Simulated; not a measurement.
A relaxation computed with an electronic-structure code, from input to last step.

```yaml
crystal:
  lattice:
    - [-5.5648183209, 0.0, 3.4037860545]
    - [5.5648183209, 0.0, 3.4037860545]
    - [0.0, 5.5648183209, -3.4037860545]
  atoms:
    - { symbol: Zr, position: [0.0, 0.2962349264, 0.2962349264] }
    - { symbol: Zr, position: [0.5, 0.7962349264, 0.2962349264] }
    - { symbol: Zr, position: [0.0, 0.7037650736, 0.7037650736] }
    - { symbol: Zr, position: [0.5, 0.2037650736, 0.7037650736] }
    - { symbol: Zr, position: [0.9537650736, 0.75, 0.2037650736] }
    - { symbol: Zr, position: [0.4537650736, 0.25, 0.2037650736] }
    - { symbol: Zr, position: [0.5462349264, 0.75, 0.7962349264] }
    - { symbol: Zr, position: [0.0462349264, 0.25, 0.7962349264] }
    - { symbol: "N", position: [0.0, 0.0, 0.0] }
    - { symbol: P, position: [0.5, 0.5, 0.0] }
    - { symbol: "N", position: [0.25, 0.75, 0.5] }
    - { symbol: "N", position: [0.75, 0.25, 0.5] }
basis:
  ecutwfc: 420
kpoints:
  mp_grid: { grid: [8, 8, 8] }
hamiltonian:
  xc: pbe
scf:
  occupations: { method: gaussian, width: 0.1 }
output:
  forces: true
  stress: true
  eigenvalues: true
relax:
  adjacent_minimum: "off"
  f_tol: 0.015
  max_steps: 60
  cell: { stress_tol: 0.15 }
```

```bash
dft run input.yaml --threads 2 --pin off --max-ram 5120MiB --backend cpu --events-out ev --progress --plain --runs-dir out
```

The calculation used DFT PBE, scalar-relativistic, plane waves, PAW.

Of 7 frames 6 are shown, positions in Å and forces in eV/Å; the SCF threshold varies from step to step. Steps run on the plane waves of an earlier cell, with a Pulay correction in the pressure. The basis is chosen afresh for the last frame, the zero of the energies, and at times for earlier ones too; energy and pressure step there, also at an unchanged geometry.

```xyz
12
Lattice="-5.5648 0.0000 3.4038 5.5648 0.0000 3.4038 0.0000 5.5648 -3.4038" Properties=species:S:1:pos:R:3:forces:R:3 pbc="T T T" step=1 free_energy_over_end_meV_per_atom=134.21 pressure_GPa=1.64
Zr    1.6485    1.6485    0.0000    0.1562    0.1562    0.0000
Zr    1.6485    1.6485    3.4038    2.5601    2.5601    0.0000
Zr    3.9163    3.9163    0.0000   -0.1562   -0.1562    0.0000
Zr   -1.6485    3.9163    0.0000   -2.5601   -2.5601    0.0000
Zr   -1.1339    1.1339    5.1057   -1.3913    1.3913    2.4922
Zr   -1.1339    1.1339    1.7019   -1.3913    1.3913   -2.4922
Zr    1.1339    4.4309    1.7019    1.3913   -1.3913    2.4922
Zr    1.1339    4.4309   -1.7019    1.3913   -1.3913   -2.4922
N     0.0000    0.0000    0.0000    0.0000    0.0000    0.0000
P     0.0000    0.0000    3.4038    0.0000    0.0000    0.0000
N     2.7824    2.7824    1.7019    0.0000    0.0000   -0.4921
N    -2.7824    2.7824    1.7019    0.0000    0.0000    0.4921
12
Lattice="-5.5179 0.0110 3.3722 5.5179 -0.0110 3.3722 -0.0110 5.5179 -3.3722" Properties=species:S:1:pos:R:3:forces:R:3 pbc="T T T" step=2 free_energy_over_end_meV_per_atom=21.37 pressure_GPa=5.08
Zr    1.6246    1.6246    0.0000    0.1372    0.1372    0.0000
Zr    1.7688    1.7688    3.3722   -1.3579   -1.3579    0.0000
Zr    3.8824    3.8824    0.0000   -0.1372   -0.1372    0.0000
Zr   -1.7798    3.7491    0.0000    1.3579    1.3579    0.0000
Zr   -1.1907    1.1907    5.2231    0.3579   -0.3579   -0.5256
Zr   -1.1907    1.1907    1.5213    0.3579   -0.3579    0.5256
Zr    1.1797    4.3272    1.8509   -0.3579    0.3579   -0.5256
Zr    1.1797    4.3272   -1.8509   -0.3579    0.3579    0.5256
N     0.0000    0.0000    0.0000    0.0000    0.0000    0.0000
P     0.0000    0.0000    3.3722    0.0000    0.0000    0.0000
N     2.7535    2.7535    1.6093    0.0000    0.0000   -0.4031
N    -2.7645    2.7645    1.7629    0.0000    0.0000    0.4031
12
Lattice="-5.5623 -0.0179 3.4052 5.5623 0.0179 3.4052 0.0179 5.5623 -3.4052" Properties=species:S:1:pos:R:3:forces:R:3 pbc="T T T" step=3 free_energy_over_end_meV_per_atom=1.63 pressure_GPa=0.11
Zr    1.6596    1.6596    0.0000    0.0306    0.0306    0.0000
Zr    1.7433    1.7433    3.4052    0.1001    0.1001    0.0000
Zr    3.9206    3.9206    0.0000   -0.0306   -0.0306    0.0000
Zr   -1.7254    3.8190    0.0000   -0.1001   -0.1001    0.0000
Zr   -1.1798    1.1798    5.2552    0.0517   -0.0517    0.1133
Zr   -1.1798    1.1798    1.5552    0.0517   -0.0517   -0.1133
Zr    1.1977    4.3825    1.8500   -0.0517    0.0517    0.1133
Zr    1.1977    4.3825   -1.8500   -0.0517    0.0517   -0.1133
N     0.0000    0.0000    0.0000    0.0000    0.0000    0.0000
P     0.0000    0.0000    3.4052    0.0000    0.0000    0.0000
N     2.7901    2.7901    1.6351    0.0000    0.0000   -0.2114
N    -2.7722    2.7722    1.7701    0.0000    0.0000    0.2114
12
Lattice="-5.5436 -0.0191 3.4252 5.5436 0.0191 3.4252 0.0191 5.5436 -3.4252" Properties=species:S:1:pos:R:3:forces:R:3 pbc="T T T" step=4 free_energy_over_end_meV_per_atom=0.18 pressure_GPa=0.27
Zr    1.6542    1.6542    0.0000    0.0376    0.0376    0.0000
Zr    1.7446    1.7446    3.4252   -0.0084   -0.0084    0.0000
Zr    3.9085    3.9085    0.0000   -0.0376   -0.0376    0.0000
Zr   -1.7256    3.7990    0.0000    0.0084    0.0084    0.0000
Zr   -1.1688    1.1688    5.2931   -0.0238    0.0238    0.0563
Zr   -1.1688    1.1688    1.5574   -0.0238    0.0238   -0.0563
Zr    1.1879    4.3748    1.8679    0.0238   -0.0238    0.0563
Zr    1.1879    4.3748   -1.8679    0.0238   -0.0238   -0.0563
N     0.0000    0.0000    0.0000    0.0000    0.0000    0.0000
P     0.0000    0.0000    3.4252    0.0000    0.0000    0.0000
N     2.7813    2.7813    1.6138    0.0000    0.0000    0.0876
N    -2.7623    2.7623    1.8114    0.0000    0.0000   -0.0876
12
Lattice="-5.5452 -0.0250 3.4294 5.5452 0.0250 3.4294 0.0250 5.5452 -3.4294" Properties=species:S:1:pos:R:3:forces:R:3 pbc="T T T" step=5 free_energy_over_end_meV_per_atom=0.07 pressure_GPa=0.07
Zr    1.6638    1.6638    0.0000   -0.0527   -0.0527    0.0000
Zr    1.7450    1.7450    3.4294    0.0079    0.0079    0.0000
Zr    3.9065    3.9065    0.0000    0.0527    0.0527    0.0000
Zr   -1.7200    3.8002    0.0000   -0.0079   -0.0079    0.0000
Zr   -1.1678    1.1678    5.3052    0.0064   -0.0064   -0.0107
Zr   -1.1678    1.1678    1.5537    0.0064   -0.0064    0.0107
Zr    1.1928    4.3775    1.8757   -0.0064    0.0064   -0.0107
Zr    1.1928    4.3775   -1.8757   -0.0064    0.0064    0.0107
N     0.0000    0.0000    0.0000    0.0000    0.0000    0.0000
P     0.0000    0.0000    3.4294    0.0000    0.0000    0.0000
N     2.7851    2.7851    1.6284    0.0000    0.0000   -0.0378
N    -2.7601    2.7601    1.8010    0.0000    0.0000    0.0378
12
Lattice="-5.5452 -0.0250 3.4308 5.5452 0.0250 3.4308 0.0250 5.5452 -3.4308" Properties=species:S:1:pos:R:3:forces:R:3 pbc="T T T" step=7 free_energy_over_end_meV_per_atom=0.00 pressure_GPa=-0.03
Zr    1.6601    1.6601    0.0000    0.0031    0.0031    0.0000
Zr    1.7458    1.7458    3.4308   -0.0034   -0.0034    0.0000
Zr    3.9101    3.9101    0.0000   -0.0031   -0.0031    0.0000
Zr   -1.7208    3.7994    0.0000    0.0034    0.0034    0.0000
Zr   -1.1677    1.1677    5.3065   -0.0056    0.0056   -0.0005
Zr   -1.1677    1.1677    1.5552   -0.0056    0.0056    0.0005
Zr    1.1927    4.3775    1.8757    0.0056   -0.0056   -0.0005
Zr    1.1927    4.3775   -1.8757    0.0056   -0.0056    0.0005
N     0.0000    0.0000    0.0000    0.0000    0.0000    0.0000
P     0.0000    0.0000    3.4308    0.0000    0.0000    0.0000
N     2.7851    2.7851    1.6246    0.0000    0.0000   -0.0002
N    -2.7601    2.7601    1.8063    0.0000    0.0000    0.0002
```

Time: 4 min on 2 threads of AMD EPYC 7R43 64-Core Processor (Zen 3), on a shared host, peak memory 1.3 GiB.